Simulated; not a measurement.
In DFT-r²SCAN with PAW potentials, Ti2N in the anti-anatase structure (I4_1/amd) relaxes to a = 4.128 Å, c = 8.855 Å. N has 6 nearest neighbours from 2.05 Å (octahedral). Its formation energy from the elements is -1436 meV/atom, with no fitted shifts.

Electronic character: metallic (no gap).

The bulk modulus is 189 GPa. Bader charges are Ti +1.03, N -2.07 e.

The workflow started from an entry of the Crystallography Open Database (COD), which files this formula under 2 space groups. Its standing as an ambient phase is unchecked. Symmetry was held in the r²SCAN relaxation; its stability against distortions is not shown here. No spin polarisation was allowed. The references are the lowest solids computed at this level, not always the standard phases (solids in place of the gases).

Potentials: the later of the program's two PAW sets.
